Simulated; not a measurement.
Ga2Se3 in space group Imm2 (No. 44; Ga on 4d, Se on 4d, Se on 2b) at seven volumes, PBEsol (plane waves, PAW), shape and atoms relaxed at each. One row is withheld.

| V (Å³/atom) | P (GPa) | gap on the k-mesh (eV) |
|---|---|---|
| 22.224 | 4.10 | 0.65 |
| 22.956 | ? | ? |
| 23.689 | 1.06 | 0.55 |
| 24.422 | 0.00 | 0.52 |
| 25.154 | -0.83 | 0.49 |
| 25.887 | -1.49 | 0.47 |
| 26.620 | -2.01 | 0.46 |

Fit the shown pressures and predict the withheld one.

Third-order Birch–Murnaghan: P = (3/2)B₀(x^(7/2) − x^(5/2))[1 + (3/4)(B′ − 4)(x − 1)] with x = (V₀/V)^(2/3). Least squares on the six rows gives V₀ = 24.423 Å³/atom, B₀ = 31.48 GPa, B′ = 6.92. At V = 22.956, x = 1.0422 and P = 2.41 GPa. The run itself gave 2.41 GPa.

Do the same for the gap.

A parabola in y = ln(V/V₀) gives E_g = 0.52 + (-1.0)y + (4)y² eV; at y = -0.0619 that is 0.60 eV. The run gave 0.60 eV.

The workflow started from a Materials Project entry (that database holds measured and hypothetical structures alike); the Crystallography Open Database copy checked does not list it. COD files the formula under space group No. 9. Its standing as an ambient phase is unchecked. The cell was relaxed with PBEsol under the symmetry of its start; its stability against distortions is not shown here. Scalar-relativistic: spin–orbit coupling is off unless named, which matters more the heavier the elements.

Potentials: the later of the program's two PAW sets.
